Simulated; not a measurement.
Li2S (anti-fluorite, Fm-3m), plane-wave PAW r²SCAN: ε∞ = 3.63, cell volume 46.06 Å³. Infrared-active transverse modes:

| ω_TO (cm⁻¹) | oscillator strength S_xx (e²/amu) |
|---|---|
| 332.6 | 0.3709 |

Q: Compute the static dielectric constant.

A: Each mode adds (4.921e7/V) S/ω²: 3.58. So ε0 = 7.21.

Q: What LO frequency does the Lyddane–Sachs–Teller relation give?

A: ω_LO = ω_TO √(ε0/ε∞) = 469 cm⁻¹.

The cell was relaxed with r²SCAN under the symmetry of its start; phonons on a q-mesh show no instability.

Potentials: the later of the program's two PAW sets.
